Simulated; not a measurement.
## Na2TlF, single run

Input:

```yaml
crystal:
  lattice:
    - [1.918853, 3.323547, 0.0]
    - [-1.918853, 3.323547, 0.0]
    - [0.0, -2.215698, 6.81744]
  atoms:
    - { symbol: Tl, position: [0.5, 0.5, 0.5] }
    - { symbol: F, position: [0.0, 0.0, 0.0] }
    - { symbol: Na, position: [0.2624, 0.2624, 0.7872] }
    - { symbol: Na, position: [0.7376, 0.7376, 0.2128] }
  symmetry: { tolerance: 0.0003 }
kpoints:
  mp_grid: { grid: [6, 6, 6], shift: [0, 0, 0] }
magnetization:
  spin_polarized: false
scf:
  occupations: { method: cold, width: 0.0714 }
  mixing: { algorithm: broyden, beta: 1.5, ndim: 1, preconditioner: none }
  max_iter: 50
hamiltonian:
  pseudopotentials: { kind: paw }
  xc: pbe
basis:
  ecutwfc: 420
output:
  forces: true
  stress: true
  eigenvalues: true
```

Run with:

```bash
dft run input.yaml --threads 1 --pin off --max-ram 2560MiB --backend cpu --events-out ev --progress --plain --runs-dir out
```

Origin of the cell: a known structure type with other elements, at an estimated volume, so it need not be a known compound.

Output:

```
Error: invalid value for `scf.mixing.beta`: must be finite and in (0, 1]; got 1.5
```

Task: Why did it fail?

Result: It holds mixing far too strong: `scf.mixing` typed as { algorithm: broyden, beta: 1.5, ndim: 1, preconditioner: none }. The input was rejected before any iteration.

The run behind this (4 atoms in its input) lasted 0.01 s of wall time on one thread (processor not recorded). The program was a development build.
